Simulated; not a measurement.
Question: Name crystals whose computed values (DFT-PBEsol with PAW potentials) fall in these windows: B₀ by P(V) fit (GPa) 47 to 62; Θ_D (K) 280 to 360.

Answer: 

```json
[
 {"crystal": "SrClF, P4/nmm (Sr on 2c, Cl on 2c, F on 2a)", "B₀ by P(V) fit (GPa)": "53.6", "Θ_D (K)": "317"},
 {"crystal": "Sr3SbN, anti-perovskite", "B₀ by P(V) fit (GPa)": "50.2", "Θ_D (K)": "318"},
 {"crystal": "CaSe, rock salt", "B₀ by P(V) fit (GPa)": "52.0", "Θ_D (K)": "335"},
 {"crystal": "Ca4Sb2O, I4/mmm (Ca on 4e, Ca on 4c, Sb on 4e, O on 2b)", "B₀ by P(V) fit (GPa)": "53.3", "Θ_D (K)": "335"},
 {"crystal": "AlSb, zinc blende", "B₀ by P(V) fit (GPa)": "53.7", "Θ_D (K)": "282"}
]
```
Others may fit too.

Standing as an ambient phase not checked: SrClF, P4/nmm (Sr on 2c, Cl on 2c, F on 2a); Sr3SbN, anti-perovskite; Ca4Sb2O, I4/mmm (Ca on 4e, Ca on 4c, Sb on 4e, O on 2b). All cells were relaxed under the symmetry of their starts (and spin orders); stability against distortions was not tested throughout. Scalar-relativistic: spin–orbit coupling is off unless named, which matters more the heavier the elements.

Potentials: the later of the program's two PAW sets.
